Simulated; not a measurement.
A starting guess for YNbN₃:

```xyz
5
Lattice="4.0600 0.0000 0.0000 0.0000 4.0600 0.0000 0.0000 0.0000 4.0600" Properties=species:S:1:pos:R:3 pbc="T T T"
Y      0.0000     0.0000     0.0000
Nb     2.0300     2.0300     2.0300
N      2.0300     2.0300     0.0000
N      2.0300     0.0000     2.0300
N      0.0000     2.0300     2.0300
```
Starting moments (μB, in the order of the atoms Y Nb N N N): 0.0 1.0 0.0 0.0 0.0.

**Question.** What pressure does r²SCAN in a plane-wave PAW code find here?

**Answer.** -4.1 GPa.

**Question.** Cell and atoms are relaxed under the start's symmetry. What changes?

**Answer.** The volume shrinks by 2.0 % and the energy changes by -3 meV/atom; space group Pm-3m. Structure at the end of this first relaxation, on a coarse k-mesh:
```xyz
5
Lattice="4.0333 0.0000 0.0000 0.0000 4.0333 0.0000 0.0000 0.0000 4.0333" Properties=species:S:1:pos:R:3 pbc="T T T"
Y      0.0000     0.0000     0.0000
Nb     2.0166     2.0166     2.0166
N      2.0166     2.0166     0.0000
N      2.0166     0.0000     2.0166
N      0.0000     2.0166     2.0166
```

The start of the workflow was typed in or built on a structure type; neither database checked (COD, Materials Project) lists it. Its standing as an ambient phase is unchecked. The cell was relaxed with r²SCAN under the symmetry of its start; whether a distortion lowers the energy is not shown. The relaxed cell is still magnetic, with a net moment of about 0.6 μB that sits mostly on the N atoms; whether another magnetic state lies lower is not shown.

Potentials: the earlier of the program's two PAW sets. The files were generated under PBE; for other functionals the program regenerates the frozen cores, and for LDA and PBEsol the local potential too.
